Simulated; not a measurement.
A plane-wave DFT run (scalar-relativistic PAW potentials unless the input names others): input and command.

```yaml
crystal:
  lattice:
    - [5.268306927, 0.0, 0.0]
    - [0.0, 5.268306927, 0.0]
    - [0.0, 0.0, 5.268306927]
  atoms:
    - { symbol: Bi, position: [0.0, 0.0, 0.0] }
    - { symbol: Bi, position: [0.5, 0.5, 0.5] }
    - { symbol: Pd, position: [0.0, 0.5, 0.25] }
    - { symbol: Pd, position: [0.0, 0.5, 0.75] }
    - { symbol: Pd, position: [0.25, 0.0, 0.5] }
    - { symbol: Pd, position: [0.75, 0.0, 0.5] }
    - { symbol: Pd, position: [0.5, 0.75, 0.0] }
    - { symbol: Pd, position: [0.5, 0.25, 0.0] }
basis:
  ecutwfc: 420
  precision: f64
kpoints:
  mp_grid: { grid: [8, 8, 8] }
hamiltonian:
  xc: pbe
scf:
  occupations: { method: gaussian, width: 0.1 }
  eigensolver: { kind: davidson }
output:
  forces: true
  eigenvalues: true
  stress: true
```

```bash
dft run input.yaml --threads 1 --pin off --max-ram 2560MiB --backend cpu --events-out ev --progress --plain --runs-dir out
```

Abridged log:
```
Pseudopotentials: kind: paw
Pseudopotential: Bi, paw, valence charge 15, recommended cutoff 420 eV (normal)
Pseudopotential: Pd, paw, valence charge 18, recommended cutoff 420 eV (normal)
Functional definition: PBE
Crystal: 8 atoms, lattice volume = 146.222 Å³
Basis set: ecut = 420 eV, 2897 PW (Γ), exchange–correlation on 72×72×72 points (8 copies of the dense FFT grid, shifted against one another)
Bands: 83, of which v1, the nominal top of the filled ones, is band 69 counted from 1 (68 counted from 0)
Symmetry: 48 space group operations
Space group: Pm-3n (ITA 223), of the structure as read, at distance tolerance 5.3e-5 Å
k-points: 35 of 512
Initial density: superposition of atomic densities (neutral atoms: chi_scale 0, normalization atom), corrected by the library's trained network
Initial wavefunctions: pseudopotential atomic-orbital guess
Functional: x = pbe(κ = 0.804, μ = 0.21951497), c = pbe(β = 0.06672455)
SCF iter   1: F=—  HF=-66631.388070 eV  |F-HF|=—  |Δ(HF+E_count)|=         —  Δρ=2.68e-3  dr2=9.59e-3  ethr=1.77e-3  ⟨swp⟩=13.6  Hψ=12955  notcnv=1
SCF iter   2: F=—  HF=-66631.389728 eV  |F-HF|=—  |Δ(HF+E_count)|=   1.66e-3  Δρ=1.46e-3  dr2=2.98e-3  ethr=6.95e-6  ⟨swp⟩=4.0  Hψ=7324  notcnv=0  defer=18
SCF iter   3: F=—  HF=-66631.389907 eV  |F-HF|=—  |Δ(HF+E_count)|=   1.79e-4  Δρ=3.37e-4  dr2=2.59e-4  ethr=1.90e-7  ⟨swp⟩=2.9  Hψ=10858  notcnv=0  defer=4
SCF iter   4: F=—  HF=-66631.389866 eV  |F-HF|=—  |Δ(HF+E_count)|=   4.07e-5  Δρ=1.08e-4  dr2=1.82e-5  ethr=1.88e-7  ⟨swp⟩=3.1  Hψ=5897  notcnv=0  defer=4
SCF iter   5: F=—  HF=-66631.389753 eV  |F-HF|=—  |Δ(HF+E_count)|=   1.14e-4  Δρ=2.65e-5  dr2=1.16e-6  ethr=1.32e-8  ⟨swp⟩=3.5  Hψ=6390  notcnv=0  defer=4
SCF iter   6: F=-66631.389753 eV  HF=-66631.389753 eV  |F-HF|=2.84e-8  |Δ(HF+E_count)|=   1.65e-8  Δρ=6.19e-6  dr2=6.30e-8  ethr=8.43e-10  ⟨swp⟩=3.2  Hψ=6220  notcnv=0  defer=4
the search or the solves at the SCF's close may have found levels that the self-consistency loop had missed (the run counts none). By its estimate they hold under 1e-12 electrons; where the run keeps them, the occupations were computed again with them
SCF 1 converged in 6 iterations: F = -66631.389753 eV  dr2 = 6.30e-8
  Residual-converged pass: ⟨swp⟩=3.7  Hψ=7731  notcnv=0  max |occ|·‖R‖ = 6.6e-6 eV (tolerance 6.7e-6 eV) dr2=6.18e-8  dr2_onsite=5.17e-9  max |Δocc| = 1.9e-9
SCF converged after 6 iterations
Free energy (F): -66631.389753 eV
Harris-Foulkes:  -66631.389753 eV  (|F-HF|=2.84e-8)
Internal energy: -66631.369621 eV  (E = F + TS)
E sigma→0 (E₀):  -66631.379687 eV
Entropy (-TS):   -0.020132 eV (-2.516 meV/atom)
Fermi energy:    16.835984 eV
--- Forces (eV/Å), atoms counted from 1 ---
  atom   1  Bi     0.00000000     0.00000000     0.00000000
  atom   2  Bi     0.00000000     0.00000000     0.00000000
  atom   3  Pd     0.00000000     0.00000000     0.00000000
  atom   4  Pd     0.00000000     0.00000000     0.00000000
  atom   5  Pd     0.00000000     0.00000000     0.00000000
  atom   6  Pd     0.00000000     0.00000000     0.00000000
  atom   7  Pd     0.00000000     0.00000000     0.00000000
  atom   8  Pd     0.00000000     0.00000000     0.00000000
--- Stress (GPa, compression-positive) ---
        0.000433       0.000000       0.000000
        0.000000       0.000433       0.000000
        0.000000       0.000000       0.000433
  P = ⅓ Tr σ = 0.0004 GPa (0.004 kbar)
```

Apart from outputs, empty bands and the relaxation, which only the reference makes, the input differs from a reference run on usual settings in scf.eigensolver.kind: not typed → "davidson"; basis.precision: not typed → "f64". The reference, at the same geometry, ended its own course with pressure 0.00 GPa, largest force 0.000 eV/Å, no gap on the mesh. This run converged in 6 SCF iterations with an energy at zero smearing within 0.01 meV/atom of the reference's, pressure 0.00 GPa, largest force 0.000 eV/Å, no gap on the mesh.

The run took 50 s on 1 thread of Intel(R) Xeon(R) Platinum 8259CL CPU @ 2.50GHz (Skylake/Cascade Lake), with other jobs on the host, peak memory 0.6 GiB.